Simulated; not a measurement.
Values for one crystal, relaxed and computed with plane-wave PAW PBEsol; other levels are named.

| Property | Result |
|---|---|
| Volume per atom | 13.77 Å³ |
| Electronic character | metallic (no gap) |
| Formation energy from the elements (no fitted shifts) | 0.065 eV/atom |
| Density of states at the Fermi level | 0.92 states/eV per atom (mean over ±0.08 eV) |

**Question.** Pick the material that matches.
A) Sn2Pt, cubic Laves (MgCu2 type)
B) CoPtW, P3m1 (Co on 1a, Pt on 1b, W on 1c)
C) MoW, rock salt
D) ReW, CsCl type

**Answer.** B, CoPtW, P3m1 (Co on 1a, Pt on 1b, W on 1c)

The start of the workflow was typed in or built on a structure type; neither database checked (COD, Materials Project) lists it. Whether it is the stable phase at ambient conditions was not checked. The PBEsol relaxation kept the symmetry of its start; its stability against distortions is not shown here. Magnetic state: ferromagnetic, the only order run, not a proven ground state. The references are the lowest solids computed at this level, not always the standard phases. Scalar-relativistic: spin–orbit coupling is off unless named, which matters more the heavier the elements.

Potentials: the earlier of the program's two PAW sets. The files were generated under PBE; for other functionals the program regenerates the frozen cores, and for LDA and PBEsol the local potential too.
